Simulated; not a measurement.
A: SiS2 (SiS2 type, space group Ibam), a = 6.366 Å, b = 11.113 Å, c = 5.593 Å, α = 90.00°, β = 90.00°, γ = 90.00°
B: MgH2 (rutile), a = b = 4.5173 Å, c = 3.0129 Å, α = β = γ = 90.00°
C: MgF₂ (rutile), a = b = 4.6984 Å, c = 3.0928 Å, α = β = γ = 90.00°
D: Te (trigonal-Te type, space group P3_121), a = b = 4.518 Å, c = 5.956 Å, α = β = 90.00°, γ = 120.00°
E: NbAs (NbAs type, space group I4_1md), a = b = 3.4736 Å, c = 11.7487 Å, α = β = γ = 90.00°

Scan: energy against volume (even scaling of the relaxed cell, symmetry kept). One method and one kind of scan serve all of them; meshes and ranges differ. All were relaxed with their symmetry unable to fall. At this level the bands of NbAs touch or barely overlap. NbAs is run without spin polarisation. Relaxed NbAs has the space group of a phase filed in the COD or a table of measured cells, and wasn't matched to it further. Spin-orbit coupling is left out. SiS2 has the known structure of chains held together by dispersion forces. PBE without a dispersion correction lets the chains drift apart, so its relaxed cell is far too large (33.0 Å³ per atom, from a start at 24.9), and its bulk modulus is that of this swollen cell.

Question: Rank these by bulk modulus at fixed cell shape (fitted) (lowest first), as PBE (plane waves to 420 eV, PAW, scalar-relativistic) gives it.

Answer: A (11.3 GPa), D (23.3 GPa), B (51.0 GPa), C (91.8 GPa), E (163 GPa)

(A scan under strain: stresses follow from slopes of the energy per volume, elastic moduli from its curvatures.)
